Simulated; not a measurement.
Input file for the program:

Input:
```yaml
crystal:
  lattice:
    - [1.9477846478, 1.1245539907, 3.1785270125]
    - [-1.9477846478, 1.1245539907, 3.1785270125]
    - [0.0, -2.2491079814, 3.1785270125]
  atoms:
    - { symbol: Mg, position: [0.0, 0.0, 0.0] }
    - { symbol: Se, position: [0.5, 0.5, 0.5] }
kpoints:
  mp_grid: { grid: [9, 9, 9] }
basis: { xc_grid: 2 }
hamiltonian:
  xc: pbe
  pseudopotentials: { kind: paw }
scf:
  occupations: { method: gaussian, width: 0.01 }
relax:
  f_tol: 0.01
  max_steps: 60
  cell: { stress_tol: 0.008 }
output: { eigenvalues: true }
```

Output (shortened):

```
Pseudopotential: Mg, paw, valence charge 10
Pseudopotential: Se, paw, valence charge 16
Functional definition: PBE
Crystal: 2 atoms, lattice volume = 41.773 Å³
Basis set: ecut = 420 eV, 869 PW (Γ), exchange–correlation on 54×54×54 points (8 copies of the dense FFT grid, shifted against one another)
Bands: 17, of which v1, the nominal top of the filled ones, is band 13 counted from 1 (12 counted from 0)
Symmetry: 12 space group operations
Space group: R-3m (ITA 166), of the structure as read, at distance tolerance 3.5e-5 Å
k-points: 85 of 729
SCF iter   1: F=—  HF=-7395.363853 eV  |F-HF|=—  |Δ(HF+E_count)|=         —  Δρ=7.28e-4  dr2=2.71e-4  ethr=1.77e-3  ⟨swp⟩=6.0  Hψ=6983  notcnv=0
preconditioner: auto → none
SCF iter   2: F=—  HF=-7395.363698 eV  |F-HF|=—  |Δ(HF+E_count)|=   1.54e-4  Δρ=5.43e-4  dr2=1.99e-4  ethr=1.04e-6  ⟨swp⟩=2.9  Hψ=3549  notcnv=0
SCF iter   3: F=—  HF=-7395.363683 eV  |F-HF|=—  |Δ(HF+E_count)|=   1.56e-5  Δρ=2.99e-4  dr2=4.76e-5  ethr=7.66e-7  ⟨swp⟩=2.0  Hψ=2125  notcnv=0
SCF iter   4: F=—  HF=-7395.363676 eV  |F-HF|=—  |Δ(HF+E_count)|=   6.90e-6  Δρ=9.29e-5  dr2=3.77e-6  ethr=1.83e-7  ⟨swp⟩=2.2  Hψ=2341  notcnv=0
SCF iter   5: F=—  HF=-7395.363675 eV  |F-HF|=—  |Δ(HF+E_count)|=   7.24e-7  Δρ=2.47e-5  dr2=2.96e-7  ethr=1.45e-8  ⟨swp⟩=2.0  Hψ=1702  notcnv=0
SCF iter   6: F=-7395.363675 eV  HF=-7395.363675 eV  |F-HF|=2.72e-8  |Δ(HF+E_count)|=   7.64e-8  Δρ=6.70e-6  dr2=2.99e-8  ethr=3.85e-10  ⟨swp⟩=5.2  Hψ=6097  notcnv=0
SCF 1 converged in 6 iterations: F = -7395.363675 eV  dr2 = 2.99e-8
relax step   1: F+E_penalty+E_count = -7395.36367507 eV  Δ(F+E_penalty+E_count) = +0.000e0 eV  max|allowed force component| = 0.0 eV/Å  Δτ_max = 0.0000 Å  P = +0.012 GPa  Ω = 41.773 Å³  (6 SCF iters, dr2 threshold 1.00e-7 eV, accepted)
Crystal: 2 atoms, lattice volume = 41.784 Å³
iter 1 solved again at ethr=1.89e-9 eV; its pass at ethr=3.10e-3 eV (dr2=4.92e-7 eV) is discarded
SCF iter   1: F=—  HF=-7395.363665 eV  |F-HF|=—  |Δ(HF+E_count)|=         —  Δρ=3.78e-5  dr2=7.35e-7  ethr=1.89e-9  ⟨swp⟩=3.0  Hψ=9013  notcnv=0
preconditioner: auto → none
SCF iter   2: F=—  HF=-7395.363677 eV  |F-HF|=—  |Δ(HF+E_count)|=   1.27e-5  Δρ=1.80e-5  dr2=1.23e-7  ethr=1.89e-9  ⟨swp⟩=2.0  Hψ=1783  notcnv=0
SCF iter   3: F=-7395.363677 eV  HF=-7395.363677 eV  |F-HF|=1.95e-9  |Δ(HF+E_count)|=   3.47e-8  Δρ=4.31e-6  dr2=5.97e-9  ethr=2.51e-11  ⟨swp⟩=3.3  Hψ=5803  notcnv=0
SCF 2 converged in 3 iterations: F = -7395.363677 eV  dr2 = 5.97e-9
relax step   2: F+E_penalty+E_count = -7395.36367747 eV  Δ(F+E_penalty+E_count) = -2.398e-6 eV  max|allowed force component| = 0.0 eV/Å  Δτ_max = 0.0000 Å  P = -0.004 GPa  Ω = 41.784 Å³  energy of the carried Pulay correction = -4.410e-7 eV  (3 SCF iters, dr2 …
Crystal: 2 atoms, lattice volume = 41.782 Å³
iter 1 solved again at ethr=1.23e-10 eV; its pass at ethr=3.10e-3 eV (dr2=3.20e-8 eV) is discarded
SCF iter   1: F=—  HF=-7395.363666 eV  |F-HF|=—  |Δ(HF+E_count)|=         —  Δρ=1.00e-5  dr2=5.96e-8  ethr=1.23e-10  ⟨swp⟩=3.0  Hψ=9654  notcnv=0
preconditioner: auto → none
SCF iter   2: F=—  HF=-7395.363679 eV  |F-HF|=—  |Δ(HF+E_count)|=   1.28e-5  Δρ=4.49e-6  dr2=9.41e-9  ethr=1.23e-10  ⟨swp⟩=2.0  Hψ=2040  notcnv=0
SCF iter   3: F=-7395.363679 eV  HF=-7395.363679 eV  |F-HF|=5.46e-11  |Δ(HF+E_count)|=  2.61e-10  Δρ=8.72e-7  dr2=1.66e-10  ethr=5.59e-12  ⟨swp⟩=3.0  Hψ=5721  notcnv=0
SCF 3 converged in 3 iterations: F = -7395.363679 eV  dr2 = 1.66e-10
relax step   3: F+E_penalty+E_count = -7395.36367855 eV  Δ(F+E_penalty+E_count) = -1.080e-6 eV  max|allowed force component| = 0.0 eV/Å  Δτ_max = 0.0000 Å  P =  0.000 GPa  Ω = 41.782 Å³  energy of the carried Pulay correction = -3.499e-7 eV  (3 SCF iters, dr2 …
Crystal: 2 atoms, lattice volume = 41.782 Å³
iter 1 solved again at ethr=6.08e-7 eV; its pass at ethr=3.10e-3 eV (dr2=1.58e-4 eV) is discarded
SCF iter   1: F=—  HF=-7395.363666 eV  |F-HF|=—  |Δ(HF+E_count)|=         —  Δρ=1.19e-6  dr2=2.54e-10  ethr=6.08e-7  ⟨swp⟩=3.2  Hψ=10424  notcnv=0
preconditioner: auto → none
SCF iter   2: F=—  HF=-7395.363679 eV  |F-HF|=—  |Δ(HF+E_count)|=   1.31e-5  Δρ=6.47e-7  dr2=7.28e-11  ethr=9.75e-13 (applied; sched 1.00e-12)  ⟨swp⟩=3.7  Hψ=3851  notcnv=0
SCF iter   3: F=—  HF=-7395.363679 eV  |F-HF|=—  |Δ(HF+E_count)|=  2.18e-11  Δρ=3.52e-7  dr2=2.22e-11  ethr=2.80e-13 (applied; sched 1.00e-12)  ⟨swp⟩=2.0  Hψ=2150  notcnv=0
SCF iter   4: F=-7395.363679 eV  HF=-7395.363679 eV  |F-HF|=0.00e0  |Δ(HF+E_count)|=  2.36e-11  Δρ=3.14e-8  dr2=2.08e-13  ethr=1.00e-12  ⟨swp⟩=3.0  Hψ=6547  notcnv=0
SCF 4 converged in 4 iterations: F = -7395.363679 eV  dr2 = 2.08e-13
relax step   4: F+E_penalty+E_count = -7395.36367890 eV  Δ(F+E_penalty+E_count) = -3.524e-7 eV  max|allowed force component| = 0.0 eV/Å  Δτ_max = 0.0000 Å  P =  0.000 GPa  Ω = 41.782 Å³  stress off target by 4.06e-4 GPa  SCF on the basis re-selected at this …
basis re-selected at this cell: Δ(F+E_penalty+E_count) = -3.524e-7 eV, ΔP =  0.000 GPa vs the last step
the relaxation is at rest under the 12 symmetry operations that the run kept from its start: a minimum is not shown …
SCF converged after 4 iterations
Stability not checked: this state was not tested for a lower state beside it, because too few of the mixer's solves of this state at the end of the SCF gave a …
Free energy (F): -7395.363679 eV
Harris-Foulkes:  -7395.363679 eV  (|F-HF|=0.00e0)
Internal energy: -7395.363679 eV  (E = F + TS)
E sigma→0 (E₀):  -7395.363679 eV
Fermi energy:    8.314486 eV
--- Per-component energies (eV) ---
  E_band       = -710.369032
  E_kinetic    = 196.318618
  E_local      = -3866.872972  (includes V_loc(G=0)·N_el)
  E_nonlocal   = -501.425408
  E_hartree    = 1703.973745
  E_xc         = -134.479361
  E_vxc        = -137.319999  (∫ρ·V_xc dr)
  E_paw        = -2203.626733  (= ΣΔE_a)
  E_vpaw       = 190.983814  (= ΣTr[D̂ρ^β])
  E_aug_tail   = -0.000582  (compensation charges beyond the density's cutoff)
  E_ewald      = -2589.250985
  E_smearing   =  0.000000  (= −TS)
  E_closure    = 0.000000  (closes the sum)
  Σ components = -7395.363679   (vs F -7395.363679, Δ=0.00e0)
  [band-id]    e_kinetic+e_local+e_nonlocal+2·e_hartree+e_vxc+e_vpaw+e_augmentation_tail = -710.369039   (vs E_band -710.369032, Δ=-6.25e-6)
--- Forces (eV/Å), atoms counted from 1 ---
  atom   1  Mg     0.00000000     0.00000000     0.00000000
  atom   2  Se     0.00000000     0.00000000     0.00000000
  max |Σ_I F_I| component: 0.0 eV/Å
--- Stress (GPa, compression-positive) ---
       -0.000406       0.000000       0.000000
        0.000000      -0.000406       0.000000
        0.000000       0.000000      -0.000146
  P = ⅓ Tr σ = -0.0003 GPa (-0.003 kbar)
--- Band table (eV; the first three rows and the last of 85) ---
  k-point 0: bands = ["-68.0296", "-38.8051", "-38.8051", "-38.7994", "-38.7994", "-38.7994", "-34.7821", "-34.7821", "-34.7821", "-5.4106", "7.3650", "7.3650", "7.3650", "9.7666", "14.7981", "14.7981", "14.7981"]
  k-point 1: bands = ["-68.0296", "-38.8051", "-38.8051", "-38.7994", "-38.7993", "-38.7993", "-34.7825", "-34.7821", "-34.7821", "-5.3105", "6.3623", "7.2891", "7.2892", "10.6040", "14.4916", "14.9871", "14.9871"]
  k-point 2: bands = ["-68.0296", "-38.8051", "-38.8051", "-38.7993", "-38.7993", "-38.7993", "-34.7833", "-34.7822", "-34.7822", "-5.0358", "4.8047", "7.1133", "7.1133", "11.3496", "14.6060", "14.6060", "14.7378"]
  k-point 84: bands = ["-68.0295", "-38.8052", "-38.8052", "-38.7992", "-38.7991", "-38.7990", "-34.7849", "-34.7825", "-34.7823", "-4.3176", "2.7385", "6.1850", "6.7053", "11.7674", "12.8611", "13.7827", "16.6838"]
--- Relaxed structure (3 steps of the walk, 3 accepted, 1 SCFs on fresh bases) ---
  F+E_penalty+E_count = -7395.36367890 eV   max|allowed force component| = 0.0 eV/Å   (the final SCF, on the basis selected at the relaxed cell)
  cell:  # Å, volume = 41.7818 Å³
    - [1.9474720225170095, 1.1243734964394605, 3.1801988003161807]
    - [-1.9474720225170095, 1.1243734964394605, 3.1801988003161807]
    - [0.0, -2.248746992878921, 3.1801988003161807]
  atoms:
    - { symbol: Mg, position: [0.0, 0.0, 0.0] }
    - { symbol: Se, position: [0.5, 0.5, 0.5] }
```

Cost: roughly 14 core-seconds on shared cores.

Space group Fm-3m (rock salt). The cell was relaxed with PBE under the symmetry of its start. Scalar-relativistic: spin–orbit coupling is off unless named, which matters more the heavier the elements.

Potentials: the later of the program's two PAW sets.

The program is a plane-wave DFT code.
